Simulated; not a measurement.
Input:

HgO (space group Pnma)

```yaml
crystal:
  lattice:
    - [6.61388, 0.00000, 0.00000]
    - [0.00000, 5.55467, 0.00000]
    - [0.00000, 0.00000, 3.58052]
  atoms:
    - { symbol: Hg, position: [0.61494, 0.75000, 0.74702] }
    - { symbol: Hg, position: [0.38506, 0.25000, 0.25298] }
    - { symbol: Hg, position: [0.88506, 0.25000, 0.24702] }
    - { symbol: Hg, position: [0.11494, 0.75000, 0.75298] }
    - { symbol: O, position: [0.86338, 0.75000, 0.07696] }
    - { symbol: O, position: [0.13662, 0.25000, 0.92304] }
    - { symbol: O, position: [0.63662, 0.25000, 0.57696] }
    - { symbol: O, position: [0.36338, 0.75000, 0.42304] }
```

The volume is varied about the relaxed value V₀ at fixed cell shape. The atoms relax within the cell's symmetry.

Computed with PBEsol (plane waves to 420 eV, PAW, scalar-relativistic). k mesh 5×6×9 (Γ-centred), Fermi-Dirac smearing 0.05 eV. The energy includes the smearing's −TS. Stress and pressure are positive under compression. With the shape held, the modulus is that of even scaling; a crystal free to change shape is softer. HgO was relaxed with its symmetry unable to fall. Spin-orbit coupling is left out, though Hg is heavy. The zero of ΔE is the relaxed starting cell.

The scan covers V/V₀ from 0.940 to 1.060 in 11 points.

Question: What is ΔE at V/V₀ = 0.940?

Answer: 9.3 meV/atom.

Question: What is ΔE at V/V₀ = 1.060?

Answer: 6.8 meV/atom.

Question: What pressure does the cell carry at V/V₀ = 0.940?

Answer: 3.28 GPa.

(A scan under strain: stresses follow from slopes of the energy per volume, elastic moduli from its curvatures.)
